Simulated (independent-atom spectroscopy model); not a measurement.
**Pr₂Ga₅Cu₃: ion backscattering**

Material: Pr₂Ga₅Cu₃, density 7.466 g/cm³ (from a DFT-relaxed cell). Calculated for a thin film: kinematic factor at the mean atomic weight, Rutherford cross section in the laboratory frame with L'Ecuyer screening, area = atoms × cross section. Energy loss, isotope splitting and nuclear resonances are left out, resolution is ideal, and atoms about as light as the ion give no peak.

Conditions: 1 MeV ⁴He ions, scattering angle 170°.

| energy (keV) | assignment | relative intensity | kinematic factor | cross section (b/sr) |
| --- | --- | --- | --- | --- |
| 779 | Cu | 36.5 | 0.7785 | 4.35 |
| 796 | Ga | 69.6 | 0.7960 | 4.97 |
| 893 | Pr | 100.0 | 0.8933 | 17.9 |

Task: How do the shares of the listed intensity compare with the atomic fractions?

Result: Pr: 48.5 % of the intensity, 20.0 % of the atoms; Ga: 33.8 % of the intensity, 50.0 % of the atoms; Cu: 17.7 % of the intensity, 30.0 % of the atoms. The Rutherford cross section grows roughly as Z².
